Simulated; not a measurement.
Here is the system:

LuAlN2:
```yaml
crystal:
  lattice:
    - [3.39801, 0.00000, 0.00000]
    - [-1.69901, 2.94276, 0.00000]
    - [0.00000, 0.00000, 5.34423]
  atoms:
    - { symbol: Lu, position: [0.33333, 0.66667, 0.99434] }
    - { symbol: N, position: [0.33333, 0.66667, 0.41375] }
    - { symbol: Al, position: [0.66667, 0.33333, 0.50641] }
    - { symbol: N, position: [0.66667, 0.33333, 0.85550] }
```

This is the PBEsol-relaxed structure. Cartesian axes are those of the cell as given.

Q: All from PBEsol in a plane-wave PAW code, unless another level is named. Estimate the Poisson's ratio.

A: 0.34.

Q: Predict the elastic constants (relaxed ions, GPa).

A: C11 = 231, C12 = 99.2, C13 = 119, C14 = -6.7, C33 = 214, C44 = 50.8.

Q: Give the highest zone-centre frequency (without LO–TO term).

A: 694 cm⁻¹.

Space group P3m1. The start of the workflow was typed in or built on a structure type; neither database checked (COD, Materials Project) lists it. Its standing as an ambient phase is unchecked. The cell was relaxed with PBEsol under the symmetry of its start; whether a distortion lowers the energy is not shown. Scalar-relativistic: spin–orbit coupling is off unless named, which matters more the heavier the elements.

Potentials: the earlier of the program's two PAW sets. The files were generated under PBE; for other functionals the program regenerates the frozen cores, and for LDA and PBEsol the local potential too.
